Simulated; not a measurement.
PdRhN$_{2}$: computed property card

PdRhN2:
```
PdRhN2
1.0
    1.48103     0.85507     6.10526
   -1.48103     0.85507     6.10526
    0.00000    -1.71014     6.10526
Rh Pd N
1 1 2
Direct
  0.50000   0.50000   0.50000
  0.00000   0.00000   0.00000
  0.89359   0.89359   0.89359
  0.10641   0.10641   0.10641
```

Space group R-3m (No. 166); conventional cell a = 2.9621 Å, b = 2.9621 Å, c = 18.3158 Å, α = 90.00°, β = 90.00°, γ = 120.00°.

Method: r²SCAN in a plane-wave PAW code. Geometry: relaxed at this level of theory. Other levels are named where they apply.

### Cell and energy

```json
{
 "volume_per_atom": "11.60 Å³",
 "density": "8.50 g/cm³",
 "Formation energy from the elements (no fitted shifts)": "58 kJ/mol of atoms"
}
```

### Electronic structure

```json
{
  "electronic_character": "metallic (no gap)",
  "Density of states at the Fermi level": "0.80 states/eV per atom (mean over ±0.08 eV)"
}
```

### Magnetism

```json
{
  "magnetic_order": "non-magnetic (starting moments vanished)"
}
```

### Mechanics

```json
{
  "Bulk modulus (Birch–Murnaghan fit)": "200 GPa",
  "Pressure derivative B′": "4.0"
}
```

### Charges

```json
{
  "bader_charges": "Rh +1.25, Pd +0.49, N -0.87 e"
}
```

The start of the workflow was typed in or built on a structure type; neither database checked (COD, Materials Project) lists it. Its standing as an ambient phase is unchecked. The r²SCAN relaxation kept the symmetry of its start; whether a distortion lowers the energy is not shown. The workflow began spin-polarised and lost its moments. Its formation energy is positive at this level, so the cell may be metastable or incomplete. The references are the lowest solids computed at this level, not always the standard phases (solids in place of the gases). Spin–orbit coupling is left out wherever it is not named.

Potentials: the later of the program's two PAW sets.
